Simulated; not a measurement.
Relaxed-ion elastic tensor of ZrTa (CsCl type, Pm-3m) in GPa (Voigt order), the unnamed program at the PBEsol level (PAW); density 11.53 g/cm³, 19.59 Å³ per atom.

```
 162   128   128   0.0   0.0   0.0
 128   162   128   0.0   0.0   0.0
 128   128   162   0.0   0.0   0.0
 0.0   0.0   0.0  40.4   0.0   0.0
 0.0   0.0   0.0   0.0  40.4   0.0
 0.0   0.0   0.0   0.0   0.0  40.4
```

Problem. Is the crystal mechanically stable?

Solution. Yes: the smallest eigenvalue of C is 34.5 GPa.

Problem. Work out the Voigt, Reuss and Hill averages.

Solution. K_V = 139, K_R = 139, K_H = 139; G_V = 31.2, G_R = 26.3, G_H = 28.7 GPa.

Problem. Give Young's modulus, Poisson's ratio, Pugh's ratio and the universal anisotropy index.

Solution. E = 9KG/(3K + G) = 80.6 GPa; ν = 0.40; K/G = 4.85 (ductile by the Pugh limit of 1.75); A_U = 5G_V/G_R + K_V/K_R − 6 = 0.93.

Problem. Estimate the sound speeds and the Debye temperature.

Solution. v_l = √((K + 4G/3)/ρ) = 3930 m/s, v_t = √(G/ρ) = 1580 m/s, mean 1790 m/s; Θ = (h/k)(3n/4πV)^(1/3) v_m = 197 K.

Problem. Give the Zener ratio and Young's modulus along [100], [110] and [111].

Solution. A = 2C44/(C11 − C12) = 2.35; 1/E = S11 − 2(S11 − S12 − S44/2)Γ with Γ = 0, 1/4, 1/3 gives 49.6, 84.6, 111 GPa.

The start of the workflow was typed in or built on a structure type; neither database checked (COD, Materials Project) lists it. Whether it is the stable phase at ambient conditions was not checked. Symmetry was held in the PBEsol relaxation; of distortions, only those at the zone centre were tested. No spin polarisation was allowed. Its formation energy is positive at this level, so the cell may be metastable or incomplete. As this level gives no gap, shear constants depend on the k-mesh and smearing (Fermi–Dirac, 0.1 eV here). Scalar-relativistic: spin–orbit coupling is off unless named, which matters more the heavier the elements.

Potentials: the earlier of the program's two PAW sets. The files were generated under PBE; for other functionals the program regenerates the frozen cores, and for LDA and PBEsol the local potential too.
